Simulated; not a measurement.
Q: HgBr in space group I4/mmm (No. 139; Hg on 4e, Br on 4e) is relaxed with DFT-PBE with PAW potentials. What lattice parameters of the conventional cell result?

A: a = 4.961 Å, c = 11.312 Å.

Q: Give the free coordinates with the occupied sites.

A: In one choice of origin and axes:

| atom | site | symmetry | x | y | z |
|---|---|---|---|---|---|
| Hg | 4e | 4mm | 0.0000 | 0.0000 | 0.1155 |
| Br | 4e | 4mm | 0.0000 | 0.0000 | 0.3421 |

Q: Is it a metal or does it have a gap at this level?

A: A gap of 2.35 eV, indirect.

The workflow started from a Materials Project entry (that database holds measured and hypothetical structures alike); the Crystallography Open Database files this formula in space group No. 139, but the cells were not matched. Its standing as an ambient phase is unchecked. Symmetry was held in the PBE relaxation; whether a distortion lowers the energy is not shown. The volume lies over 15 % above that of the usual cell of this phase: another minimum, or an error of the functional. A crystal of weakly bound molecules computed without a dispersion correction: the cell and the soft elastic constants depend strongly on that. Scalar-relativistic: spin–orbit coupling is off unless named, which matters more the heavier the elements.

Potentials: the later of the program's two PAW sets.
